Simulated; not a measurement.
With plane-wave PAW r²SCAN+D4, N in the tetragonal phase (P4_2/mnm; N on 4f) relaxes to a = 4.059 Å, c = 5.240 Å.

The Kohn–Sham gap is 7.67 eV (indirect). The valence maximum lies at A and the conduction minimum at Γ.

The workflow started from a Materials Project entry (that database holds measured and hypothetical structures alike); the Crystallography Open Database copy checked does not list it. It is not the usual solid phase (space group No. 205). Symmetry was held in the r²SCAN+D4 relaxation; its stability against distortions is not shown here. The substance is a gas or liquid at ambient conditions.

Potentials: the later of the program's two PAW sets.
